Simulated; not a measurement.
CoPtO2:
```
CELL_PARAMETERS angstrom
      1.40453     0.81091     5.90378
     -1.40453     0.81091     5.90378
      0.00000    -1.62181     5.90378
ATOMIC_POSITIONS crystal
  Pt 0.00000 0.00000 0.00000
  Co 0.50000 0.50000 0.50000
  O  0.11223 0.11223 0.11223
  O  0.88777 0.88777 0.88777
```

Relaxed with PBEsol. Special points in fractions of this cell's reciprocal vectors: Γ (0.000, 0.000, 0.000); T (0.500, 0.500, 0.500); H2 (0.821, 0.179, 0.500); H0 (0.500, -0.179, 0.179); L (0.500, 0.000, 0.000); S0 (0.340, -0.340, 0.000); S2 (0.660, 0.000, 0.340); F (0.500, 0.000, 0.500).

List the band energies nearest the Fermi level at these points for plane-wave PAW PBEsol with spin–orbit coupling.

In eV from the Fermi level; about four levels below and three above (degenerate sets whole), none deeper than 8.9 eV; points with the same levels are listed once.

```
k                     below                above
--  -----------------------  -------------------
Γ   -1.54 -1.54 -1.51 -1.51  1.74 1.74 1.82 1.82
T   -0.94 -0.94 -0.60 -0.60  1.32 1.32 1.36 1.36
H2  -1.39 -1.39 -1.01 -1.01  0.40 0.40 0.97 0.97
L   -1.04 -1.04 -0.15 -0.15  0.92 0.92 1.22 1.22
S0  -1.40 -1.40 -1.00 -1.00  0.37 0.37 0.99 0.99
F   -1.08 -1.08 -0.19 -0.19  0.14 0.14 1.65 1.65
```

Space group R-3m. Symmetry was held in the PBEsol relaxation. The workflow began spin-polarised and lost its moments. The volume moved by -17 % from the start of the relaxation. No Hubbard U is applied. The run is metallic: with an odd number of electrons per cell and no moments, a band must cross the Fermi level between these points. Delafossite PtCoO2 is a good metal in experiment too.

Potentials: the later of the program's two PAW sets.
